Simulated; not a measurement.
Data:

AlN:
```cif
data_Al4N4
_chemical_formula_sum 'Al4 N4'
_space_group_name_H-M_alt 'Fm-3m'
_space_group_IT_number 225
_space_group_name_Hall '-F 4 2 3'
_cell_length_a 4.04452
_cell_length_b 4.04452
_cell_length_c 4.04452
_cell_angle_alpha 90.000
_cell_angle_beta 90.000
_cell_angle_gamma 90.000
loop_
_atom_site_label
_atom_site_type_symbol
_atom_site_symmetry_multiplicity
_atom_site_Wyckoff_symbol
_atom_site_fract_x
_atom_site_fract_y
_atom_site_fract_z
_atom_site_occupancy
Al1 Al 4 b 0.50000 0.50000 0.50000 1
N1 N 4 a 0.00000 0.00000 0.00000 1
```
(The calculation used a cell of 2 atoms; values per cell refer to that cell.)

This is the PBEsol-relaxed structure.

Problem. All from DFT-PBEsol with PAW potentials, unless another level is named. Predict the Born charges (a third of the trace).

Solution. Al +2.97, N -2.97 e.

Problem. What about the electronic dielectric constant ε∞ (DFPT)?

Solution. 5.17.

Problem. Next, the static dielectric constant ε0 (ions relaxed, cell fixed)?

Solution. 18.4.

This is a known high-pressure phase of the composition, computed here at zero pressure and temperature. The PBEsol relaxation went from a lower-symmetry trigonal start to this rock-salt structure; phonons on a q-mesh show no instability. The volume moved by -16 % from the start of the relaxation.

Potentials: the earlier of the program's two PAW sets. The files were generated under PBE; for other functionals the program regenerates the frozen cores, and for LDA and PBEsol the local potential too.
